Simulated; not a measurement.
**AcTe in the rocksalt structure**

The computed numbers are results of r²SCAN, scalar-relativistic (no spin polarisation) in a plane-wave PAW code at 600 eV, 10×10×10 k-mesh, Gaussian smearing of 0.05 eV. The datasets are the program's generated set soft_2.

```cif
data_structure
_symmetry_space_group_name_H-M 'Fm-3m'
_symmetry_Int_Tables_number 225
_cell_length_a 6.7008
_cell_length_b 6.7008
_cell_length_c 6.7008
_cell_angle_alpha 90.000
_cell_angle_beta 90.000
_cell_angle_gamma 90.000
_cell_volume 300.87
loop_
_atom_site_label
_atom_site_type_symbol
_atom_site_symmetry_multiplicity
_atom_site_Wyckoff_symbol
_atom_site_fract_x
_atom_site_fract_y
_atom_site_fract_z
_atom_site_occupancy
Ac1 Ac 4 b 0.50000 0.00000 0.00000 1
Te1 Te 4 a 0.00000 0.00000 0.00000 1
```

This is a trial structure made by placing the elements on a prototype's sites, so it needn't be the stable form.

The cell above was scaled in volume, its shape and atoms being fixed by the lattice's symmetry. Energies are counted from the cell above.

Cell and atoms are those of this level's equilibrium.

```
V (Å³/atom)  ΔE (meV/atom)  P from the stress (GPa)
     36.105          11.68                     2.53
     36.857           2.93                     1.22
     37.609           0.00                     0.05
     38.361           2.29                    -1.00
     39.113           9.26                    -1.94
     40.242          27.42                    -3.18
```

Do the energies and the pressures agree? Compare −ΔE/ΔV between neighbouring points (1 meV/Å³ = 0.1602 GPa) with the mean of their pressures.

```json
{"interval (Å³/atom)": "36.10 to 36.86", "−ΔE/ΔV (GPa)": "1.9", "mean P (GPa)": "1.9"}
{"interval (Å³/atom)": "36.86 to 37.61", "−ΔE/ΔV (GPa)": "0.6", "mean P (GPa)": "0.6"}
{"interval (Å³/atom)": "37.61 to 38.36", "−ΔE/ΔV (GPa)": "-0.5", "mean P (GPa)": "-0.5"}
{"interval (Å³/atom)": "38.36 to 39.11", "−ΔE/ΔV (GPa)": "-1.5", "mean P (GPa)": "-1.5"}
{"interval (Å³/atom)": "39.11 to 40.24", "−ΔE/ΔV (GPa)": "-2.6", "mean P (GPa)": "-2.6"}
```
They differ by 0.02 GPa at most.

What do the two routes give for V0, B0 and B0′?

A third-order Birch–Murnaghan fit of the energies: V0 = 37.64 Å³/atom, B0 = 55 GPa, B0′ = 4.5. A polynomial of P in ln V, with B = −dP/d ln V at P = 0: V0 = 37.64 Å³/atom, B0 = 55 GPa, B0′ = 4.5.

B0·V0 = 55.3 GPa × 37.64 Å³ = 12.99 eV/atom sets the scale: near the minimum ΔE ≈ ½ B0 V0 x², with x = V/V0 − 1, and a pressure of 0.6 GPa squeezes the volume by about 1 %. At the ends of the curve: x = −4.1 % predicts 10.8 meV/atom and the run gives 11.7; x = +6.9 % predicts 31.0 meV/atom and the run gives 27.4. The lopsidedness is anharmonic: atoms resist being pushed together more than being pulled apart.

For elements this heavy, spin–orbit coupling would shift levels and gaps; it isn't included here. The cell is a metal with an odd number of electrons, and spin polarisation wasn't tried.

Run times: 6 of the runs behind this (r2SCAN single point; inputs of 2 atoms) took 11 to 40 s of wall time each (median 12 s), on 2 threads (processor not recorded). The program was a development build.
